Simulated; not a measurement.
# How far is this SiO₂ from the hull?

Method: DFT PBE, scalar-relativistic, plane waves, PAW. Settings: cutoff 420 eV, Γ-centred meshes spaced at most about 0.3 Å⁻¹ (2π included), Gaussian smearing. No spin polarisation.

The zero of energy is the elements' standard structures at the same level (O₂ as a molecule); no fitted shifts are applied.

All energies are static (0 K, no zero-point motion).

The competitors are the elements and 3 reference phases of this chemical system (from databases or known types: Si3O, SiO, SiO2), relaxed at the same level; some compounds that the Crystallography Open Database lists (SiO3) aren't among them, so the margin is a lower bound.

The candidate was reached from: 4-connected net, bridging atoms on its edges.

```
CELL_PARAMETERS angstrom
-3.32029 3.32029 3.32029
3.32029 -3.32029 3.32029
3.32029 3.32029 -3.32029
ATOMIC_POSITIONS crystal
Si 0.50000 0.00000 0.50000
Si 0.50000 0.50000 0.00000
Si 0.00000 0.50000 0.50000
O 0.50000 0.75000 0.25000
O 0.50000 0.25000 0.75000
O 0.25000 0.75000 0.50000
O 0.75000 0.25000 0.50000
O 0.25000 0.50000 0.75000
O 0.75000 0.50000 0.25000
```

**Question.** Is it stable, and against what?

**Answer.** Not the lowest form: another structure of the same formula lies lower. Its formation energy is -1.827 eV/atom. The lowest competing phase at this composition is this:

| phase | space group | source | share of atoms | ΔE_f (eV/atom) |
| --- | --- | --- | --- | --- |
| SiO2 | I-42d (No. 122) | COD | 1.0000 | -2.786 |

The candidate lies 0.96 eV/atom above this phase. Its margin to the true hull is at least that. The candidate matches no cell in the subsets of the Crystallography Open Database and the Materials Project at hand. A phase this far over the hull is unlikely to be made.
